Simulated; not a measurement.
GaAs (zinc blende, F-43m) under volume change, DFT-r²SCAN with PAW potentials, scaled uniformly.

| V (Å³/atom) | E − E(relaxed) (meV/atom) | P (GPa) | gap on the k-mesh (eV) |
|---|---|---|---|
| 20.683 | 49.7 | 8.49 | 1.57 |
| 21.365 | 20.8 | 5.18 | 1.48 |
| 22.047 | … | … | … |
| 22.729 | 0.0 | 0.01 | 0.97 |
| 23.411 | 4.3 | -1.99 | 0.73 |
| 24.093 | … | … | … |
| 24.775 | 35.3 | -5.11 | 0.30 |

Q: What belongs in the gaps?

A: 
- 22.047, E − E(relaxed) (meV/atom): 4.9
- 22.047, P (GPa): 2.38
- 22.047, gap on the k-mesh (eV): 1.22
- 24.093, E − E(relaxed) (meV/atom): 16.5
- 24.093, P (GPa): -3.69
- 24.093, gap on the k-mesh (eV): 0.51

Q: What does a third-order Birch–Murnaghan fit give for V₀, B₀ and B′?

A: V₀ = 22.73 Å³/atom, B₀ = 72.3 GPa, B′ = 4.6.

Q: How does the gap respond to pressure near equilibrium?

A: It widens under compression: from 0.73 eV at -1.99 GPa through 0.97 eV at 0.01 GPa to 1.22 eV at 2.38 GPa (for the gap sampled on this mesh). The much smaller rise between the two smallest volumes doesn't belong to this slope.

Symmetry was held in the r²SCAN relaxation. Spin–orbit coupling is left out wherever it is not named.

Potentials: the earlier of the program's two PAW sets. The files were generated under PBE; for other functionals the program regenerates the frozen cores, and for LDA and PBEsol the local potential too.
